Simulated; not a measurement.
## Convex hull of As–Ru

Method: DFT PBE, scalar-relativistic, plane waves, PAW. All cells share a 420 eV cutoff and Γ-centred k meshes spaced at most about 0.3 Å⁻¹ (about 0.25 or finer for metals, 2π included). Cells run with spin keep no moment; the others have no spin polarisation.

Energies over the elements count from the elements' standard structures at the same level, with no fitted energy shifts.

Temperature and zero-point effects are left out. Weakly bound directions are ill-defined at this level, which has no dispersion term (As3Ru Cmcm). Kohn–Sham gaps at this level usually fall short of measured ones. The reference form of As is held partly by dispersion forces, which this level lacks.

Database cells and invented structures were relaxed alike (other known phases may be missing); the table has the lowest at each composition. The lowest database cell of As (-0.001) lies slightly below the reference, and the hull starts from that value.

| phase | lowest structure | reached from | V (Å³/atom) | ΔE_f (eV/atom) | above hull (eV/atom) | gap on mesh (eV) |
| --- | --- | --- | --- | --- | --- | --- |
| As3Ru | Cmcm (No. 63) | TmCd3 type (Cmcm) | 23.4 | 0.012 | 0.299 | 0.00 |
| As2Ru | Pnnm (No. 58) | a cell as deposited in COD | 17.2 | -0.383 | 0.000 | 0.45 |
| As3Ru2 | Pm-3m (No. 221) | random cell | 20.6 | 1.017 | 1.362 | 0.00 |
| As2Ru3 | Pm-3m (No. 221) | random cell | 18.5 | 1.044 | 1.274 | 0.00 |
| AsRu3 | Pmmn (No. 59) | Ni3Sb type (Pmmn) | 14.1 | 0.187 | 0.331 | 0.00 |

On the hull of the phases computed: As2Ru.

As3Ru in this cell would release 299 meV/atom by parting into 25.0 % As + 75.0 % As2Ru (shares of atoms). AsRu3 in this cell would release 0.33 eV/atom by parting into 62.5 % Ru + 37.5 % As2Ru (shares of atoms). As2Ru3 in this cell would release 1.27 eV/atom by parting into 40.0 % Ru + 60.0 % As2Ru (shares of atoms). Some structure types and database cells were kept out of the candidates from the start, so a known form may be missing.
